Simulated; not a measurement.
Phonons of a relaxed structure of Mo by density-functional perturbation theory (low response-accuracy setting, no LO–TO term) at Γ and zone-boundary points with q components 0 or ½ of the primitive reciprocal vectors. Method: r2SCAN (plane waves to 500 eV, PAW, scalar-relativistic). Γ-centred k-mesh 22×22×22, Fermi–Dirac smearing 0.05 eV. The values are rounded to 5 cm⁻¹; in metals and narrow-gap cells they move by 10 % and more with mesh and smearing.

```yaml
crystal:
  lattice:
    - [-1.57543, 1.57543, 1.57543]
    - [1.57543, -1.57543, 1.57543]
    - [1.57543, 1.57543, -1.57543]
  atoms:
    - { symbol: Mo, position: [0.00000, 0.00000, 0.00000] }
```

Space group Im-3m (No. 229), bcc (W type).

Task: Are there soft modes? Where, and how strong?

Result: No instability shows at these points (nothing beyond 15i cm⁻¹, the threshold used here). Other wavevectors were not sampled, so this does not prove stability.

Task: Give the phonon wavenumbers.

Result: 
```tsv
q	wavenumbers (cm⁻¹; i marks imaginary)
Γ	0 (×3)
N (½, 0, 0)	125, 205, 270
H (½, ½, ½)	150 (×3)
```

No spin polarisation in the result.
